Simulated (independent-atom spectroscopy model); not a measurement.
## Ca₂SiS₄: calculated X-ray and electron spectroscopy data

Density 2.261 g/cm³ (from a DFT-relaxed cell); formula mass 237 g/mol; mass fractions Ca 33.9 %, Si 11.9 %, S 54.2 %.

**Electron mean free paths.** Computed with TPP-2M (inelastic) and free-atom Dirac partial waves (elastic, transport); the effective attenuation length for overlayers is L = λ(1 − 0.738 ω) with albedo ω = λ/(λ + λ_tr). The TPP-2M gap parameter is set to 0, which shortens the paths if the solid is an insulator. Both formulas are extrapolated above 2 keV.

TPP-2M valence count per formula unit: 32; free-electron plasmon energy 15.9 eV.

```
energy (eV)  inelastic λ (nm)  elastic (nm)  transport (nm)  albedo  attenuation length (nm)
        114             0.562         0.425            1.05   0.349                    0.417
        333              1.07         0.770            3.25   0.247                    0.872
        700              1.83          1.20            8.61   0.175                     1.59
       1000              2.41          1.50            14.3   0.144                     2.15
       1200              2.78          1.70            18.7   0.129                     2.51
       1400              3.14          1.89            23.5   0.118                     2.87
       2000              4.19          2.42            40.4   0.094                     3.90
       3000              5.85          3.26            76.5   0.071                     5.54
```

**X-ray fluorescence.** Calculated with the Sherman equation for a thick sample under monochromatic light: primary fluorescence only, ideal detector. Only a fixed set of main lines is modelled (Kα, Kβ; from Sc Lℓ, Lη, Lα, Lβ1-4,6,15, Lγ1-3; from Gd Mα and Mβ, which are rough), and Siegbahn partners within 80 eV are merged at their weighted mean. Lines under 1 keV or 0.3 % are left out.

Conditions: 17.479 keV photons, incidence 30°, take-off 60° from the surface.

| energy (keV) | assignment | relative intensity | depth (μm) |
| --- | --- | --- | --- |
| 1.740 | Si Kα1,2 | 2.9 | 5.0 |
| 2.307 | S Kα1,2 | 40.0 | 6.5 |
| 2.464 | S Kβ1,3 | 2.9 | 7.7 |
| 3.690 | Ca Kα1,2 | 100.0 | 6.8 |
| 4.013 | Ca Kβ1,3 | 15.6 | 8.4 |

The depth is the 1/e sampling depth of each line in this geometry.

**Photoelectron survey.** Simulated survey. Each area is atoms × Dirac-Hartree-Slater cross section × dipole angular factor (unpolarised light) × TPP-2M mean free path, with flat transmission and tabulated elemental binding energies, so there are no chemical shifts. The TPP-2M gap parameter is set to 0, which shortens the paths if the solid is an insulator. Listed are full shells bound by more than 14 eV, with kinetic energy above 150 eV and area above 1 % of the strongest (a doublet is listed only if both partners pass the cuts on binding and kinetic energy, and then whole if its stronger partner passes 1 %); Auger lines and the 2s levels of N, O and F are left out, and shallow levels are bands in real solids.

Conditions: photon energy 1486.7 eV, 54.7° between source and analyser.

```tsv
binding energy (eV)	assignment	relative intensity
25.4	Ca 3p	18.6
44.3	Ca 3s	12.8
99.2	Si 2p3/2	9.5
99.8	Si 2p1/2	4.9
149.7	Si 2s	16.5
162.5	S 2p3/2	75.1
163.6	S 2p1/2	38.4
230.9	S 2s	94.6
346.2	Ca 2p3/2	100.0
349.7	Ca 2p1/2	51.3
438.4	Ca 2s	74.6
```

**Photon attenuation.** Mixture-rule values, computed from tabulated elemental coefficients (Elam et al. 2002): photoabsorption, coherent and incoherent scattering.

| hν (keV) | μ/ρ (cm²/g) | half-value layer (mm) | photo (%) | coherent (%) | incoherent (%) |
| --- | --- | --- | --- | --- | --- |
| 15 | 19.73 | 0.155 | 97.0 | 2.4 | 0.6 |
| 20 | 8.595 | 0.357 | 94.8 | 3.6 | 1.6 |
| 40 | 1.239 | 2.47 | 79.4 | 8.5 | 12.2 |
| 80 | 0.2906 | 10.5 | 38.5 | 11.0 | 50.5 |
| 122.1 | 0.1807 | 17.0 | 16.2 | 8.1 | 75.7 |
| 148 | 0.1570 | 19.5 | 10.2 | 6.5 | 83.4 |
| 300 | 0.1098 | 27.9 | 1.7 | 2.3 | 96.0 |
| 653 | 0.07808 | 39.3 | 0.3 | 0.7 | 99.0 |
| 661.7 | 0.07760 | 39.5 | 0.3 | 0.7 | 99.0 |
| 699 | 0.07566 | 40.5 | 0.2 | 0.6 | 99.1 |
